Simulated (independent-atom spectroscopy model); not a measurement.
## Na₂AsPCO₇: electron backscattering and penetration

Material: Na₂AsPCO₇, density 2.765 g/cm³ (from a DFT-relaxed cell). Monte Carlo simulation with 6000 electron tracks, free-atom Dirac elastic cross sections and the Joy-Luo stopping power; no straggling, secondaries or channelling.

Beam tilt 30° from the normal.

```
beam (keV)  backscatter coefficient  mean exit energy / beam energy  depth holding 99 % of tracks (nm)  median deposition depth (nm)  radius holding 90 % of exits (nm)
         3                     0.21                            0.64                                130                            44                                 80
        10                     0.21                            0.63                                950                           320                                610
        15                     0.21                            0.64                               1900                           660                               1200
```

Run: 0.66 s of CPU time on 1 thread of Intel(R) Xeon(R) Processor @ 2.60GHz (shared host), peak memory 0.87 GiB.
